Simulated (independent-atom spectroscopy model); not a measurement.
## Angle-resolved photoemission from 2.5 nm Ta on SiO₂

Simulated: angle-resolved photoelectron peak ratio of a uniform film on a substrate, with effective attenuation lengths from TPP-2M inelastic mean free paths (nominal band gaps) corrected for elastic scattering by the single-scattering albedo, Dirac-Hartree-Slater cross sections, magic-angle geometry in the dipole approximation. Angles are from the surface normal. Film Ta (15.32 g/cm³) on SiO₂ (2.2 g/cm³), photon energy 9251.7 eV, peaks Ta 3p3/2 (film) and Si 1s (substrate).

Attenuation lengths: 7.01 nm for the film peak in the film, 7.34 nm for the substrate peak in the film and 15.2 nm in the substrate.

The ratio is R = R∞·[1 − exp(−d/(L_f cos θ))]/exp(−d/(L_s cos θ)), with L_f and L_s the first two lengths and R∞ = 4.934 the ratio of the bulk signals, which holds the third.

```tsv
emission angle (°)	film/substrate ratio
0	2.08
10	2.12
20	2.24
30	2.47
40	2.86
45	3.16
50	3.57
55	4.14
```
